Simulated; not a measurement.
Input file for the program:

Input:
```yaml
crystal:
  lattice:
    - [-2.2955101643, 2.2955101643, 5.1386390576]
    - [2.2955101643, -2.2955101643, 5.1386390576]
    - [2.2955101643, 2.2955101643, -5.1386390576]
  atoms:
    - { symbol: Ba, position: [0.0005148561, 0.0005148561, 0.0] }
    - { symbol: Ge, position: [0.2462989338, 0.7462989338, 0.5] }
    - { symbol: Ge, position: [0.7462989338, 0.2462989338, 0.5] }
    - { symbol: Ge, position: [0.6003024489, 0.6003024489, 0.0] }
    - { symbol: Pt, position: [0.3513048273, 0.3513048273, 0.0] }
kpoints:
  mp_grid: { grid: [13, 13, 13] }
hamiltonian:
  xc: r2scan
  pseudopotentials: { kind: paw }
scf:
  occupations: { method: gaussian, width: 0.05 }
relax:
  f_tol: 0.01
  max_steps: 60
  cell: { stress_tol: 0.008 }
output: { eigenvalues: true }
```

Output (shortened):

```
Pseudopotential: Ba, paw, valence charge 10
Pseudopotential: Ge, paw, valence charge 14
Pseudopotential: Pt, paw, valence charge 18
Functional definition: r2SCAN
Crystal: 5 atoms, lattice volume = 108.309 Å³
Basis set: ecut = 500 eV, 2767 PW (Γ), exchange–correlation on 180×180×180 points (64 copies of the dense FFT grid, shifted against one another)
Bands: 42, of which v1, the nominal top of the filled ones, is band 35 counted from 1 (34 counted from 0)
Symmetry: 8 space group operations
Space group: I4mm (ITA 107), of the structure as read, at distance tolerance 4.8e-5 Å
k-points: 196 of 2197 (time reversal used)
SCF iter   1: F=—  HF=-31413.274262 eV  |F-HF|=—  |Δ(HF+E_count)|=         —  Δρ=9.44e-3  dr2=1.52e-1  dr2_τ=2.93e-2  ethr=1.77e-3  ⟨swp⟩=7.1  Hψ=33155  notcnv=0  defer=31
preconditioner: auto → Kerker (q_TF=auto, 2.537 Å⁻¹)
SCF iter   2: F=—  HF=-31413.348023 eV  |F-HF|=—  |Δ(HF+E_count)|=   7.38e-2  Δρ=3.23e-3  dr2=1.97e-2  dr2_τ=4.34e-3  ethr=2.18e-4  ⟨swp⟩=3.2  Hψ=17682  notcnv=0  defer=416
SCF iter   3: F=—  HF=-31413.347895 eV  |F-HF|=—  |Δ(HF+E_count)|=   1.29e-4  Δρ=1.93e-3  dr2=8.25e-3  dr2_τ=1.22e-4  ethr=2.81e-5  ⟨swp⟩=2.0  Hψ=8474  notcnv=0  defer=416
SCF iter   4: F=—  HF=-31413.346527 eV  |F-HF|=—  |Δ(HF+E_count)|=   1.37e-3  Δρ=5.53e-4  dr2=6.96e-4  dr2_τ=3.49e-5  ethr=1.18e-5  ⟨swp⟩=2.0  Hψ=11720  notcnv=0  defer=416
SCF iter   5: F=—  HF=-31413.346421 eV  |F-HF|=—  |Δ(HF+E_count)|=   1.06e-4  Δρ=2.54e-4  dr2=1.23e-4  dr2_τ=5.22e-6  ethr=9.95e-7  ⟨swp⟩=2.0  Hψ=13687  notcnv=0  defer=416
SCF iter   6: F=—  HF=-31413.346380 eV  |F-HF|=—  |Δ(HF+E_count)|=   4.09e-5  Δρ=8.53e-5  dr2=7.42e-6  dr2_τ=4.58e-7  ethr=1.76e-7  ⟨swp⟩=2.0  Hψ=14356  notcnv=0  defer=416
SCF iter   7: F=—  HF=-31413.346294 eV  |F-HF|=—  |Δ(HF+E_count)|=   8.65e-5  Δρ=3.73e-5  dr2=2.16e-6  dr2_τ=1.93e-7  ethr=1.06e-8  ⟨swp⟩=2.0  Hψ=14826  notcnv=0  defer=416
SCF iter   8: F=—  HF=-31413.346294 eV  |F-HF|=—  |Δ(HF+E_count)|=   1.07e-7  Δρ=7.81e-6  dr2=1.13e-7  dr2_τ=1.91e-8  ethr=3.08e-9  ⟨swp⟩=2.0  Hψ=9734  notcnv=0  defer=416
SCF iter   9: F=-31413.346294 eV  HF=-31413.346294 eV  |F-HF|=1.37e-9  |Δ(HF+E_count)|=   4.82e-9  Δρ=1.79e-6  dr2=5.76e-9  dr2_τ=1.46e-10  ethr=1.43e-10  ⟨swp⟩=9.6  Hψ=39108  notcnv=0
SCF 1 converged in 9 iterations: F = -31413.346294 eV  dr2 = 5.76e-9
relax step   1: F+E_penalty+E_count = -31413.34629368 eV  Δ(F+E_penalty+E_count) = +0.000e0 eV  max|allowed force component| = 1.078e-2 eV/Å  Δτ_max = 0.0000 Å  P = +0.006 GPa  Ω = 108.309 Å³  (9 SCF iters, dr2 threshold 1.00e-7 eV, accepted)
Crystal: 5 atoms, lattice volume = 108.331 Å³
iter 1 solved again at ethr=1.40e-7 eV; its pass at ethr=3.10e-3 eV (dr2=9.78e-5 eV) is discarded
SCF iter   1: F=—  HF=-31413.346254 eV  |F-HF|=—  |Δ(HF+E_count)|=         —  Δρ=1.82e-4  dr2=8.75e-5  dr2_τ=2.07e-4  ethr=1.40e-7  ⟨swp⟩=2.2  Hψ=37790  notcnv=0
preconditioner: auto → Kerker (q_TF=auto, 2.537 Å⁻¹)
SCF iter   2: F=—  HF=-31413.346458 eV  |F-HF|=—  |Δ(HF+E_count)|=   2.03e-4  Δρ=1.21e-4  dr2=4.09e-5  dr2_τ=3.43e-7  ethr=1.25e-7  ⟨swp⟩=2.0  Hψ=14381  notcnv=0
SCF iter   3: F=—  HF=-31413.346449 eV  |F-HF|=—  |Δ(HF+E_count)|=   8.27e-6  Δρ=3.80e-5  dr2=3.94e-6  dr2_τ=3.30e-7  ethr=5.85e-8  ⟨swp⟩=2.0  Hψ=10823  notcnv=0
SCF iter   4: F=—  HF=-31413.346358 eV  |F-HF|=—  |Δ(HF+E_count)|=   9.13e-5  Δρ=2.66e-5  dr2=9.14e-7  dr2_τ=2.46e-8  ethr=5.63e-9  ⟨swp⟩=2.6  Hψ=13273  notcnv=0
SCF iter   5: F=—  HF=-31413.346358 eV  |F-HF|=—  |Δ(HF+E_count)|=   1.60e-7  Δρ=1.13e-5  dr2=2.18e-7  dr2_τ=2.04e-8  ethr=1.31e-9  ⟨swp⟩=2.0  Hψ=12615  notcnv=0
SCF iter   6: F=-31413.346358 eV  HF=-31413.346358 eV  |F-HF|=3.64e-11  |Δ(HF+E_count)|=   2.43e-8  Δρ=2.97e-6  dr2=8.44e-9  dr2_τ=2.71e-10  ethr=2.77e-11  ⟨swp⟩=3.2  Hψ=37649  notcnv=0
SCF 2 converged in 6 iterations: F = -31413.346358 eV  dr2 = 8.44e-9
relax step   2: F+E_penalty+E_count = -31413.34635807 eV  Δ(F+E_penalty+E_count) = -6.438e-5 eV  max|allowed force component| = 3.972e-3 eV/Å  Δτ_max = 0.0027 Å  P = -0.009 GPa  Ω = 108.331 Å³  energy of the carried Pulay correction = -5.600e-6 eV  (6 SCF …
Crystal: 5 atoms, lattice volume = 108.313 Å³
iter 1 solved again at ethr=6.26e-9 eV; its pass at ethr=3.10e-3 eV (dr2=4.38e-6 eV) is discarded
SCF iter   1: F=—  HF=-31413.346358 eV  |F-HF|=—  |Δ(HF+E_count)|=         —  Δρ=4.15e-5  dr2=4.44e-6  dr2_τ=7.42e-6  ethr=6.26e-9  ⟨swp⟩=2.0  Hψ=37342  notcnv=0
preconditioner: auto → Kerker (q_TF=auto, 2.537 Å⁻¹)
SCF iter   2: F=—  HF=-31413.346366 eV  |F-HF|=—  |Δ(HF+E_count)|=   7.71e-6  Δρ=2.41e-5  dr2=1.51e-6  dr2_τ=5.46e-8  ethr=6.26e-9  ⟨swp⟩=2.0  Hψ=14307  notcnv=0
SCF iter   3: F=—  HF=-31413.346365 eV  |F-HF|=—  |Δ(HF+E_count)|=   2.53e-7  Δρ=9.65e-6  dr2=4.16e-7  dr2_τ=2.84e-8  ethr=2.16e-9  ⟨swp⟩=2.4  Hψ=13814  notcnv=0
SCF iter   4: F=—  HF=-31413.346365 eV  |F-HF|=—  |Δ(HF+E_count)|=   6.60e-8  Δρ=4.92e-6  dr2=3.48e-8  dr2_τ=7.82e-10  ethr=5.94e-10  ⟨swp⟩=2.0  Hψ=10927  notcnv=0
SCF iter   5: F=—  HF=-31413.346365 eV  |F-HF|=—  |Δ(HF+E_count)|=   3.55e-9  Δρ=1.72e-6  dr2=5.34e-9  dr2_τ=2.71e-10  ethr=4.97e-11  ⟨swp⟩=2.1  Hψ=13498  notcnv=0
SCF iter   6: F=—  HF=-31413.346365 eV  |F-HF|=—  |Δ(HF+E_count)|=  8.73e-11  Δρ=7.45e-7  dr2=4.24e-10  dr2_τ=4.34e-11  ethr=7.62e-12  ⟨swp⟩=2.0  Hψ=14119  notcnv=0
SCF iter   7: F=-31413.346365 eV  HF=-31413.346365 eV  |F-HF|=4.37e-11  |Δ(HF+E_count)|=  1.86e-10  Δρ=2.66e-7  dr2=6.98e-11  dr2_τ=3.54e-12  ethr=1.00e-12  ⟨swp⟩=4.9  Hψ=30068  notcnv=0
SCF 3 converged in 7 iterations: F = -31413.346365 eV  dr2 = 6.98e-11
relax step   3: F+E_penalty+E_count = -31413.34636522 eV  Δ(F+E_penalty+E_count) = -7.156e-6 eV  max|allowed force component| = 1.549e-3 eV/Å  Δτ_max = 0.0006 Å  P = +0.002 GPa  Ω = 108.313 Å³  energy of the carried Pulay correction = -8.012e-7 eV  (7 SCF …
Crystal: 5 atoms, lattice volume = 108.313 Å³
iter 1 solved again at ethr=6.37e-7 eV; its pass at ethr=3.10e-3 eV (dr2=4.46e-4 eV) is discarded
SCF iter   1: F=—  HF=-31413.346457 eV  |F-HF|=—  |Δ(HF+E_count)|=         —  Δρ=1.90e-6  dr2=7.35e-10  dr2_τ=4.15e-9  ethr=6.37e-7  ⟨swp⟩=3.0  Hψ=55809  notcnv=0
preconditioner: auto → Kerker (q_TF=auto, 2.537 Å⁻¹)
SCF iter   2: F=—  HF=-31413.346366 eV  |F-HF|=—  |Δ(HF+E_count)|=   9.08e-5  Δρ=9.60e-7  dr2=1.77e-10  dr2_τ=2.08e-10  ethr=1.05e-12  ⟨swp⟩=4.0  Hψ=27720  notcnv=0
SCF iter   3: F=—  HF=-31413.346366 eV  |F-HF|=—  |Δ(HF+E_count)|=  3.20e-10  Δρ=3.41e-7  dr2=3.22e-11  dr2_τ=1.63e-11  ethr=1.00e-12  ⟨swp⟩=1.0  Hψ=8232  notcnv=0
SCF iter   4: F=—  HF=-31413.346366 eV  |F-HF|=—  |Δ(HF+E_count)|=  5.46e-11  Δρ=6.44e-8  dr2=6.23e-12  dr2_τ=5.48e-13  ethr=1.00e-12  ⟨swp⟩=1.0  Hψ=8232  notcnv=0
SCF iter   5: F=—  HF=-31413.346366 eV  |F-HF|=—  |Δ(HF+E_count)|=  3.64e-12  Δρ=2.86e-8  dr2=1.79e-12  dr2_τ=6.51e-14  ethr=1.00e-12  ⟨swp⟩=5.4  Hψ=37320  notcnv=0
SCF iter   6: F=-31413.346366 eV  HF=-31413.346366 eV  |F-HF|=3.64e-12  |Δ(HF+E_count)|=  7.28e-12  Δρ=1.06e-8  dr2=2.26e-13  dr2_τ=1.04e-14  ethr=1.00e-12  ⟨swp⟩=4.3  Hψ=29728  notcnv=0
SCF 4 converged in 6 iterations: F = -31413.346366 eV  dr2 = 2.26e-13
relax step   4: F+E_penalty+E_count = -31413.34636628 eV  Δ(F+E_penalty+E_count) = -1.062e-6 eV  max|allowed force component| = 1.542e-3 eV/Å  Δτ_max = 0.0000 Å  P = +0.002 GPa  Ω = 108.313 Å³  stress off target by 4.85e-3 GPa  SCF on the basis re-selected at …
basis re-selected at this cell: Δ(F+E_penalty+E_count) = -1.062e-6 eV, ΔP = +0.000 GPa vs the last step
the relaxation is at rest under the 8 symmetry operations that the run kept from its start: a minimum is not shown …
SCF converged after 6 iterations
Stability not checked: this state was not tested for a lower state beside it, because too few of the mixer's solves of this state at the end of the SCF gave a …
Free energy (F): -31413.346366 eV
Harris-Foulkes:  -31413.346366 eV  (|F-HF|=3.64e-12)
Internal energy: -31413.344558 eV  (E = F + TS)
E sigma→0 (E₀):  -31413.345462 eV
Entropy (-TS):   -0.001809 eV (-0.362 meV/atom)
Fermi energy:    12.376711 eV
--- Per-component energies (eV) ---
  E_band       = -662.611124
  E_kinetic    = 1141.502846
  E_local      = -9785.612264  (includes V_loc(G=0)·N_el)
  E_nonlocal   = 1512.219311
  E_hartree    = 4212.098069
  E_xc         = -617.204288
  E_vxc        = -693.424843  (∫ρ·V_xc dr)
  E_paw        = -20829.732049  (= ΣΔE_a)
  E_vpaw       = -1302.413513  (= ΣTr[D̂ρ^β])
  E_aug_tail   = 0.000200  (compensation charges beyond the density's cutoff)
  E_vtau       = 40.920983  (kinetic-family band-sum trace: ∫τ·v_τ [+ j·A + Jᵃ·Aᵃ] dr)
  E_ewald      = -7043.198008
  E_core_change = -3.418376  (= ΣΔE_core)
  E_smearing   = -0.001809  (= −TS)
  E_closure    =  0.000000  (closes the sum)
  Σ components = -31413.346366   (vs F -31413.346366, Δ=0.00e0)
  [band-id]    e_kinetic+e_local+e_nonlocal+2·e_hartree+e_vxc+e_vpaw+e_augmentation_tail+e_vtau = -662.611142   (vs E_band -662.611124, Δ=-1.81e-5)
--- Forces (eV/Å), atoms counted from 1 ---
  atom   1  Ba     0.00000000     0.00000000    -0.00153224
  atom   2  Ge     0.00000000     0.00000000     0.00133349
  atom   3  Ge     0.00000000     0.00000000     0.00133349
  atom   4  Ge     0.00000000     0.00000000    -0.00154163
  atom   5  Pt     0.00000000     0.00000000     0.00040875
  max |Σ_I F_I| component: 1.86e-6 eV/Å
--- Stress (GPa, compression-positive) ---
        0.001103       0.000000       0.000000
        0.000000       0.001103       0.000000
        0.000000       0.000000       0.004852
  P = ⅓ Tr σ = 0.0024 GPa (0.024 kbar)
--- Band table (eV; the first three rows and the last of 196) ---
  k-point 0: bands = ["-88.3704", "-42.0094", "-42.0094", "-41.9476", "-15.9680", "-12.8501", "-12.8452", "-12.8255", "-12.8168", "-12.8168", "-12.7599", "-12.7480", "-12.7335", "-12.7329", "-12.7329", "-12.6907", "-12.6701", "-12.6529", "-12.6451", …
  k-point 1: bands = ["-88.3704", "-42.0094", "-42.0094", "-41.9476", "-15.9663", "-12.8504", "-12.8428", "-12.8266", "-12.8177", "-12.8154", "-12.7622", "-12.7469", "-12.7348", "-12.7338", "-12.7314", "-12.6902", "-12.6702", "-12.6548", "-12.6446", …
  k-point 2: bands = ["-88.3704", "-42.0095", "-42.0095", "-41.9476", "-15.9617", "-12.8510", "-12.8359", "-12.8298", "-12.8202", "-12.8123", "-12.7688", "-12.7437", "-12.7396", "-12.7336", "-12.7287", "-12.6890", "-12.6698", "-12.6579", "-12.6436", …
  k-point 195: bands = ["-88.3704", "-42.0094", "-42.0094", "-41.9477", "-15.9640", "-12.8505", "-12.8439", "-12.8258", "-12.8169", "-12.8168", "-12.7610", "-12.7456", "-12.7346", "-12.7334", "-12.7326", "-12.6906", "-12.6698", "-12.6547", "-12.6446", …
--- Relaxed structure (3 steps of the walk, 3 accepted, 1 SCFs on fresh bases) ---
  F+E_penalty+E_count = -31413.34636628 eV   max|allowed force component| = 1.542e-3 eV/Å   (the final SCF, on the basis selected at the relaxed cell)
  cell:  # Å, volume = 108.3125 Å³
    - [-2.2969324882359214, 2.2969324882359214, 5.132421388309553]
    - [2.2969324882359214, -2.2969324882359214, 5.132421388309553]
    - [2.2969324882359214, 2.2969324882359214, -5.132421388309553]
  atoms:
    - { symbol: Ba, position: [0.0003113696198548153, 0.0003113696198548153, 0.0] }
    - { symbol: Ge, position: [0.24632687802893838, 0.7463268780289384, 0.5] }
    - { symbol: Ge, position: [0.7463268780289384, 0.24632687802893838, 0.5] }
    - { symbol: Ge, position: [0.6004888445111675, 0.6004888445111675, 0.0] }
    - { symbol: Pt, position: [0.35126602971110127, 0.35126602971110127, 0.0] }
```

Cost: about 15 core-minutes (a rough figure) on shared cores.

The first step of the workflow began from a Materials Project structure, measured or hypothetical; the Crystallography Open Database files this formula in space group No. 107, but the cells were not matched. Its standing as an ambient phase is unchecked. The r²SCAN relaxation kept the symmetry of its start; its stability against distortions is not shown here. The run is not spin-polarised. Spin–orbit coupling is left out wherever it is not named.

Potentials: the later of the program's two PAW sets.

The program is a plane-wave DFT code.
